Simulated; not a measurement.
A run. Input:

Input:
```yaml
crystal:
  lattice:
    - [3.097228252, 1.788185565, 5.1646035281]
    - [-3.097228252, 1.788185565, 5.1646035281]
    - [0.0, -3.57637113, 5.1646035281]
  atoms:
    - { symbol: K, position: [0.7546579083, 0.7546579083, 0.7546579083] }
    - { symbol: K, position: [0.2546579083, 0.2546579083, 0.2546579083] }
    - { symbol: I, position: [0.0037132534, 0.0037132534, 0.0037132534] }
    - { symbol: I, position: [0.5037132534, 0.5037132534, 0.5037132534] }
    - { symbol: O, position: [0.157002246, 0.2582828182, 0.7639667741] }
    - { symbol: O, position: [0.2582828182, 0.7639667741, 0.157002246] }
    - { symbol: O, position: [0.7639667741, 0.157002246, 0.2582828182] }
    - { symbol: O, position: [0.2639667741, 0.7582828182, 0.657002246] }
    - { symbol: O, position: [0.657002246, 0.2639667741, 0.7582828182] }
    - { symbol: O, position: [0.7582828182, 0.657002246, 0.2639667741] }
kpoints:
  mp_grid: { grid: [6, 6, 6] }
  band_path:
    path:
      - [[0.0, 0.0, 0.0], [0.5, 0.5, 0.5], [0.7534125126, 0.2465874874, 0.5]]  # Γ-T-H_2
      - [[0.5, -0.2465874874, 0.2465874874], [0.5, 0.0, 0.0], [0.0, 0.0, 0.0], [0.3732937437, -0.3732937437, 0.0]]  # H_0-L-Γ-S_0
      - [[0.6267062563, 0.0, 0.3732937437], [0.5, 0.0, 0.5], [0.0, 0.0, 0.0]]  # S_2-F-Γ
      - [VBM, CBM]
    npoints: 16
basis: { xc_grid: 2 }
hamiltonian:
  xc: pbesol
  pseudopotentials: { kind: paw }
scf:
  n_extra_bands: 20
  convergence: { dr2_threshold: 0.0000000001 }
  occupations: { method: fixed }
checkpoint: { write: static.run }
output:
  forces: true
  stress: true
  eigenvalues: true
  cutoff_correction: 700 eV
  dos:
    e_range: [-15.0, 12.0]
    de: 0.05
    nscf_kmesh: { grid: [8, 8, 8] }
    projected: { site_lists: { cell: [I, K, O] } }
```

Output (shortened):

```
Pseudopotential: K, paw, valence charge 9
Pseudopotential: I, paw, valence charge 17
Pseudopotential: O, paw, valence charge 6
Functional definition: PBEsol
Crystal: 10 atoms, lattice volume = 171.622 Å³
Basis set: ecut = 420 eV, 3389 PW (Γ), exchange–correlation on 90×90×90 points (8 copies of the dense FFT grid, shifted against one another)
Bands: 64, of which v1, the nominal top of the filled ones, is band 44 counted from 1 (43 counted from 0)
Symmetry: 6 space group operations
Space group: R3c (ITA 161), of the structure as read, at distance tolerance 5.6e-5 Å
k-points: 32 of 216 (time reversal used)
SCF iter   1: F=—  HF=-21256.346313 eV  |F-HF|=—  |Δ(HF+E_count)|=         —  Δρ=1.24e-2  dr2=2.15e-1  ethr=1.77e-3  ⟨swp⟩=5.0  Hψ=8319  notcnv=0  defer=561
preconditioner: auto → Resta (q_TF=auto, 2.441 Å⁻¹)
SCF iter   2: F=—  HF=-21256.293053 eV  |F-HF|=—  |Δ(HF+E_count)|=   5.33e-2  Δρ=3.31e-3  dr2=1.14e-2  ethr=2.44e-4  ⟨swp⟩=3.0  Hψ=3690  notcnv=0  defer=573
SCF iter   3: F=—  HF=-21256.290645 eV  |F-HF|=—  |Δ(HF+E_count)|=   2.41e-3  Δρ=1.13e-3  dr2=1.14e-3  ethr=1.30e-5  ⟨swp⟩=3.0  Hψ=2809  notcnv=0  defer=574
SCF iter   4: F=—  HF=-21256.291030 eV  |F-HF|=—  |Δ(HF+E_count)|=   3.86e-4  Δρ=1.66e-4  dr2=3.81e-5  ethr=1.29e-6  ⟨swp⟩=2.0  Hψ=3070  notcnv=0  defer=572
SCF iter   5: F=—  HF=-21256.291078 eV  |F-HF|=—  |Δ(HF+E_count)|=   4.74e-5  Δρ=3.70e-5  dr2=2.67e-6  ethr=4.32e-8  ⟨swp⟩=2.0  Hψ=2999  notcnv=0  defer=570
SCF iter   6: F=—  HF=-21256.291193 eV  |F-HF|=—  |Δ(HF+E_count)|=   1.15e-4  Δρ=1.16e-5  dr2=2.24e-7  ethr=3.03e-9  ⟨swp⟩=2.0  Hψ=3060  notcnv=0  defer=570
SCF iter   7: F=—  HF=-21256.291193 eV  |F-HF|=—  |Δ(HF+E_count)|=   3.19e-7  Δρ=2.49e-6  dr2=1.17e-8  ethr=2.54e-10  ⟨swp⟩=2.0  Hψ=2615  notcnv=0  defer=570
SCF iter   8: F=—  HF=-21256.291193 eV  |F-HF|=—  |Δ(HF+E_count)|=   9.10e-9  Δρ=7.59e-7  dr2=9.90e-10  ethr=1.33e-11  ⟨swp⟩=2.0  Hψ=2999  notcnv=0  defer=570
SCF iter   9: F=-21256.291193 eV  HF=-21256.291193 eV  |F-HF|=1.82e-11  |Δ(HF+E_count)|=  5.97e-10  Δρ=2.27e-7  dr2=6.49e-11  ethr=1.00e-12  ⟨swp⟩=17.3  Hψ=15403  notcnv=0
SCF 1 converged in 9 iterations: F = -21256.291193 eV  dr2 = 6.49e-11
NSCF: frozen V_eff on 32 k-points
NSCF: frozen V_eff on 32 k-points
NSCF: frozen V_eff on 32 k-points
NSCF: frozen V_eff on 11 k-points
NSCF: frozen V_eff on 3 k-points
NSCF: frozen V_eff on 3 k-points
NSCF: frozen V_eff on 3 k-points
NSCF: frozen V_eff on 3 k-points
NSCF: frozen V_eff on 132 k-points
NSCF: frozen V_eff on 65 k-points
SCF converged after 9 iterations
Free energy (F): -21256.291193 eV
Harris-Foulkes:  -21256.291193 eV  (|F-HF|=1.82e-11)
Internal energy: -21256.291193 eV  (E = F + TS)
E sigma→0 (E₀):  -21256.291193 eV
Estimated correction to a cutoff of 700 eV: -0.044236 eV
Fermi energy:    5.623976 eV
--- Per-component energies (eV) ---
  E_band       = -1057.429170
  E_kinetic    = 1937.501221
  E_local      = -7595.662257  (includes V_loc(G=0)·N_el)
  E_nonlocal   = 137.429444
  E_hartree    = 3354.018718
  E_xc         = -959.457683
  E_vxc        = -1146.328482  (∫ρ·V_xc dr)
  E_paw        = -11906.000296  (= ΣΔE_a)
  E_vpaw       = -1098.421360  (= ΣTr[D̂ρ^β])
  E_aug_tail   = 0.014817  (compensation charges beyond the density's cutoff)
  E_ewald      = -6225.386941
  E_core_change = 1.251782  (= ΣΔE_core)
  E_smearing   =  0.000000  (= −TS)
  E_closure    =  0.000000  (closes the sum)
  Σ components = -21256.291193   (vs F -21256.291193, Δ=0.00e0)
  [band-id]    e_kinetic+e_local+e_nonlocal+2·e_hartree+e_vxc+e_vpaw+e_augmentation_tail = -1057.429179   (vs E_band -1057.429170, Δ=-8.78e-6)
--- Forces (eV/Å), atoms counted from 1 ---
  atom   1  K      0.00000000     0.00000000     0.00012928
  atom   2  K      0.00000000     0.00000000     0.00012928
  atom   3  I      0.00000000     0.00000000    -0.00011007
  atom   4  I      0.00000000     0.00000000    -0.00011007
  atom   5  O     -0.00007078     0.00015211    -0.00000732
  atom   6  O      0.00016712    -0.00001476    -0.00000732
  atom   7  O     -0.00009634    -0.00013735    -0.00000732
  atom   8  O     -0.00016712    -0.00001476    -0.00000732
  atom   9  O      0.00009634    -0.00013735    -0.00000732
  atom  10  O      0.00007078     0.00015211    -0.00000732
  max |Σ_I F_I| component: 5.52e-6 eV/Å
--- Stress (GPa, compression-positive) ---
       -0.001610       0.000000       0.000000
        0.000000      -0.001610       0.000000
        0.000000       0.000000       0.006526
  P = ⅓ Tr σ = 0.0011 GPa (0.011 kbar)
--- Band table (eV; the first three rows and the last of 32) ---
  k-point 0: bands = ["-41.4143", "-41.4143", "-41.4137", "-41.4137", "-41.3065", "-41.3065", "-41.3061", "-41.3061", "-41.2580", "-41.2578", "-22.2248", "-22.2103", "-14.6355", "-14.0088", "-11.8998", "-11.8998", "-11.5266", "-11.5266", "-6.6579", "-5.8596", …
  k-point 1: bands = ["-41.4143", "-41.4143", "-41.4138", "-41.4138", "-41.3064", "-41.3064", "-41.3061", "-41.3061", "-41.2579", "-41.2578", "-22.2236", "-22.2111", "-14.6003", "-14.0557", "-11.8852", "-11.8768", "-11.5550", "-11.5537", "-6.5249", "-5.8515", …
  k-point 2: bands = ["-41.4142", "-41.4142", "-41.4139", "-41.4139", "-41.3064", "-41.3063", "-41.3062", "-41.3062", "-41.2579", "-41.2578", "-22.2206", "-22.2134", "-14.4986", "-14.1824", "-11.8319", "-11.8129", "-11.6331", "-11.6259", "-6.1918", "-5.8376", …
  k-point 31: bands = ["-41.4140", "-41.4140", "-41.4140", "-41.4140", "-41.3062", "-41.3062", "-41.3062", "-41.3062", "-41.2579", "-41.2579", "-22.2170", "-22.2170", "-14.3496", "-14.3496", "-11.7231", "-11.7231", "-11.7231", "-11.7231", "-5.9152", …
```

Cost: about 5 core-minutes (a rough figure) on shared cores.

The first step of the workflow began from a Materials Project structure, measured or hypothetical; the Crystallography Open Database copy checked does not list it. COD files the formula under space group No. 1, 160, so this cell is another polymorph or a model. Its standing as an ambient phase is unchecked. The PBEsol relaxation kept the symmetry of its start; whether a distortion lowers the energy is not shown. Scalar-relativistic: spin–orbit coupling is off unless named, which matters more the heavier the elements.

Potentials: the later of the program's two PAW sets.

The program is a plane-wave DFT code.
